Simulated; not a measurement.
Input file for the program:

Input:
```yaml
crystal:
  lattice:
    - [2.6983944444, 0.0, 0.0]
    - [-1.3491972222, 2.3368781383, 0.0]
    - [0.0, 0.0, 4.2646096745]
  atoms:
    - { symbol: Ru, position: [0.3333333333, 0.6666666667, 0.75] }
    - { symbol: Ru, position: [0.6666666667, 0.3333333333, 0.25] }
kpoints:
  mp_grid: { grid: [17, 17, 10] }
  band_path:
    path:
      - [[0.0, 0.0, 0.0], [0.5, 0.0, 0.0], [0.3333333333, 0.3333333333, 0.0], [0.0, 0.0, 0.0], [0.0, 0.0, 0.5], [0.5, 0.0, 0.5], [0.3333333333, 0.3333333333, 0.5], [0.0, 0.0, 0.5]]  # Γ-M-K-Γ-A-L-H-A
      - [[0.5, 0.0, 0.5], [0.5, 0.0, 0.0]]  # L-M
      - [[0.3333333333, 0.3333333333, 0.5], [0.3333333333, 0.3333333333, 0.0]]  # H-K
    npoints: 12
basis: { xc_grid: 2 }
hamiltonian:
  xc: pbe
  dispersion: d3bj
  pseudopotentials: { paw: { folder: ./paw }, kind: paw }
scf:
  n_extra_bands: 8
  convergence: { dr2_threshold: 0.0000000001 }
  occupations: { method: gaussian, width: 0.1 }
checkpoint: { write: metal.run }
output:
  forces: true
  stress: true
  eigenvalues: true
  cutoff_correction: 700 eV
  dos:
    e_range: [-15.0, 12.0]
    de: 0.05
    nscf_kmesh: { grid: [26, 26, 15] }
    projected: { site_lists: { cell: [Ru] } }
```

Output (shortened):

```
Pseudopotential: Ru, paw, valence charge 16
Functional definition: PBE
Crystal: 2 atoms, lattice volume = 26.892 Å³
Basis set: ecut = 420 eV, 537 PW (Γ), exchange–correlation on 40×40×60 points (8 copies of the dense FFT grid, shifted against one another)
Bands: 24, of which v1, the nominal top of the filled ones, is band 16 counted from 1 (15 counted from 0)
Symmetry: 24 space group operations
Space group: P63/mmc (ITA 194), of the structure as read, at distance tolerance 3.0e-5 Å
k-points: 198 of 2890
SCF iter   1: F=—  HF=-11759.943813 eV  |F-HF|=—  |Δ(HF+E_count)|=         —  Δρ=1.22e-1  dr2=3.83e0  ethr=3.10e-3  ⟨swp⟩=5.0  Hψ=19750  notcnv=0  defer=21
preconditioner: auto → none
SCF iter   2: F=—  HF=-11759.119585 eV  |F-HF|=—  |Δ(HF+E_count)|=   8.24e-1  Δρ=7.15e-2  dr2=1.31e0  ethr=3.10e-3  ⟨swp⟩=2.9  Hψ=9030  notcnv=0  defer=624
SCF iter   3: F=—  HF=-11758.711263 eV  |F-HF|=—  |Δ(HF+E_count)|=   4.08e-1  Δρ=4.32e-3  dr2=2.74e-3  ethr=3.10e-3  ⟨swp⟩=2.1  Hψ=6792  notcnv=0  defer=624
SCF iter   4: F=—  HF=-11758.712000 eV  |F-HF|=—  |Δ(HF+E_count)|=   7.37e-4  Δρ=3.57e-4  dr2=1.21e-5  ethr=8.57e-6  ⟨swp⟩=2.4  Hψ=9199  notcnv=0  defer=599
SCF iter   5: F=—  HF=-11758.711985 eV  |F-HF|=—  |Δ(HF+E_count)|=   1.42e-5  Δρ=9.34e-5  dr2=1.47e-6  ethr=3.77e-8  ⟨swp⟩=2.4  Hψ=6192  notcnv=0  defer=599
SCF iter   6: F=—  HF=-11758.711985 eV  |F-HF|=—  |Δ(HF+E_count)|=   3.93e-7  Δρ=1.96e-5  dr2=4.98e-8  ethr=4.60e-9  ⟨swp⟩=2.3  Hψ=6751  notcnv=0  defer=599
SCF iter   7: F=—  HF=-11758.711985 eV  |F-HF|=—  |Δ(HF+E_count)|=   2.00e-8  Δρ=2.26e-6  dr2=8.47e-10  ethr=1.55e-10  ⟨swp⟩=2.7  Hψ=7621  notcnv=0  defer=599
SCF iter   8: F=-11758.711985 eV  HF=-11758.711985 eV  |F-HF|=1.82e-12  |Δ(HF+E_count)|=  1.46e-10  Δρ=1.39e-7  dr2=3.38e-12  ethr=1.00e-12  ⟨swp⟩=9.0  Hψ=21733  notcnv=0
SCF 1 converged in 8 iterations: F = -11758.711985 eV  dr2 = 3.38e-12
NSCF: frozen V_eff on 111 k-points
NSCF: frozen V_eff on 560 k-points
SCF converged after 8 iterations
Free energy (F): -11758.711985 eV
Harris-Foulkes:  -11758.711985 eV  (|F-HF|=1.82e-12)
Internal energy: -11758.700548 eV  (E = F + TS)
E sigma→0 (E₀):  -11758.706267 eV
Entropy (-TS):   -0.011436 eV (-5.718 meV/atom)
Estimated correction to a cutoff of 700 eV: -0.006198 eV
Fermi energy:    23.620839 eV
--- Per-component energies (eV) ---
  E_band       = -104.584785
  E_kinetic    = 921.634781
  E_local      = -2519.195805  (includes V_loc(G=0)·N_el)
  E_nonlocal   = 824.866613
  E_hartree    = 835.478972
  E_xc         = -340.628493
  E_vxc        = -430.821011  (∫ρ·V_xc dr)
  E_paw        = -7002.999100  (= ΣΔE_a)
  E_vpaw       = -572.028655  (= ΣTr[D̂ρ^β])
  E_aug_tail   = 0.001243  (compensation charges beyond the density's cutoff)
  E_ewald      = -4476.597575
  E_disp       = -1.261184  (pairwise vdW)
  E_smearing   = -0.011436  (= −TS)
  E_closure    =  0.000000  (closes the sum)
  Σ components = -11758.711985   (vs F -11758.711985, Δ=0.00e0)
  [band-id]    e_kinetic+e_local+e_nonlocal+2·e_hartree+e_vxc+e_vpaw+e_augmentation_tail = -104.584891   (vs E_band -104.584785, Δ=-1.06e-4)
--- Forces (eV/Å), atoms counted from 1 ---
  atom   1  Ru     0.00000000     0.00000000     0.00000000
  atom   2  Ru     0.00000000     0.00000000     0.00000000
  max |Σ_I F_I| component: 1.39e-17 eV/Å
--- Stress (GPa, compression-positive) ---
       -0.007316       0.000000       0.000000
        0.000000      -0.007316       0.000000
        0.000000       0.000000      -0.003437
  P = ⅓ Tr σ = -0.0060 GPa (-0.060 kbar)
--- Band table (eV; the first three rows and the last of 198) ---
  k-point 0: bands = ["-49.5621", "-49.3472", "-20.0619", "-19.1014", "-19.1014", "-18.9247", "-18.9247", "-18.8750", "15.5573", "17.3174", "20.9577", "20.9577", "21.1543", "21.6534", "21.6534", "22.1792", "22.1792", "24.8015", "24.8015", "24.9179", …
  k-point 1: bands = ["-49.5569", "-49.3526", "-20.0342", "-19.0971", "-19.0971", "-18.9291", "-18.9291", "-18.9055", "15.6710", "17.3560", "20.8870", "20.8870", "21.0971", "21.5851", "21.5851", "22.3399", "22.3399", "24.5367", "24.8091", "24.8091", …
  k-point 2: bands = ["-49.5419", "-49.3681", "-19.9533", "-19.0847", "-19.0847", "-18.9936", "-18.9418", "-18.9418", "15.9988", "17.4602", "20.7630", "20.7630", "20.9448", "21.4072", "21.4072", "22.7248", "22.7248", "23.6091", "24.8014", "24.8014", …
  k-point 197: bands = ["-49.3317", "-49.3317", "-19.8225", "-19.8225", "-19.5321", "-19.5321", "-19.0814", "-19.0814", "18.7502", "18.7502", "19.4995", "19.4995", "20.8408", "20.8408", "22.4271", "22.4271", "24.8699", "24.8699", "31.7884", "31.7884", …
```

Cost: roughly 24 core-seconds on shared cores.

Space group P6_3/mmc (hcp (Mg type)). Symmetry was held in the PBE+D3(BJ) relaxation. No spin polarisation was allowed. The pairwise dispersion correction was not fitted to metals. Spin–orbit coupling is left out wherever it is not named.

Potentials: the earlier of the program's two PAW sets.

The program is a plane-wave DFT code.
